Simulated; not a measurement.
Problem. ZnS in space group R3m (No. 160; Zn on 3a, S on 3a) is relaxed with PBE in a plane-wave PAW code. What lattice parameters of the conventional cell result?

Solution. a = 3.609 Å, c = 8.840 Å.

Problem. Is it a metal or does it have a gap at this level?

Solution. No gap at this level.

A made-up cell: these elements were put on the sites of a structure type; the Crystallography Open Database files this formula in space group No. 160, but the cells were not matched. It is not the phase usual at ambient conditions (space group No. 186, 216). Symmetry was held in the PBE relaxation; its stability against distortions is not shown here.

Potentials: the later of the program's two PAW sets.
